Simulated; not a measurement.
In the unnamed program at the r²SCAN level (PAW), MoRu in the rock salt structure (Fm-3m) relaxes to a = 5.072 Å. Ru has 6 nearest neighbours from 2.54 Å (octahedral); Mo has 6 nearest neighbours from 2.54 Å (octahedral). Its formation energy from the elements is 897 meV/atom, with no fitted shifts.

Electronic character: metallic (no gap). Gap from r²SCAN with spin–orbit coupling: none (metallic).

An equation-of-state fit gives a bulk modulus of 230 GPa. The relaxed-ion elastic constants in GPa are C11 = 285, C12 = 201, C44 = -22.7. Bader charges are Ru -0.73, Mo +0.73 e.

The start of the workflow was typed in or built on a structure type; neither database checked (COD, Materials Project) lists it. It is a hypothetical cell. The r²SCAN relaxation kept the symmetry of its start. At this level the phase is mechanically unstable. No spin polarisation was allowed. Its formation energy is positive at this level, so it is also unstable against separation into the elements. With a negative C44 it is not even metastable. As this level gives no gap, shear constants depend on the k-mesh and smearing (Fermi–Dirac, 0.1 eV here). The references are hcp Ru and bcc Mo, computed at this level. Spin–orbit coupling is left out wherever it is not named.

Potentials: the earlier of the program's two PAW sets. The files were generated under PBE; for other functionals the program regenerates the frozen cores, and for LDA and PBEsol the local potential too.
